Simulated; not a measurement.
The relaxed structure here is a generated cell of Te: the first start was made by placing the elements on the sites of a structure type, and the end was not matched to a known phase here, so it may be hypothetical. Known forms of Te include space group No. 152.

The end point of a relaxation of Te. Method: PBEsol (plane waves to 420 eV, PAW, scalar-relativistic).

```
CELL_PARAMETERS angstrom
      2.03533    -3.58010     0.00000
      2.03533     3.58010     0.00000
      0.00000     0.00000     4.28120
ATOMIC_POSITIONS crystal
  Te 0.63808 0.36192 0.25000
  Te 0.36192 0.63808 0.75000
```

Q: Determine the symmetry and give the standard cell with its independent sites.

A: Space group Cmcm (No. 63); a = 4.0707 Å, b = 7.1602 Å, c = 4.2812 Å, α = 90.00°, β = 90.00°, γ = 90.00°

```json
[
 {"atom": "Te", "site": "4c", "symmetry": "m2m", "x": "0.0000", "y": "0.6381", "z": "0.2500"}
]
```

Q: Give the shortest distances between elements (the closest pairs, up to four, under 3.6 Å).

A: Te–Te 2.91 Å.

| Item | Result |
|---|---|
| Volume per atom | 31.20 Å³ |
| Band gap | no gap (metallic) |
| Density of states at the Fermi level | about 0.27 states/eV/atom (0.05 eV Fermi–Dirac broadening, 13×13×11 k-mesh) |

No spin polarisation in the result.

The run could not lose the symmetry of its start, so the end can be a saddle point.

It was reached from a disturbed copy of a P6₃/mmc (No. 194) cell, against which it lies -0.03 eV/atom.
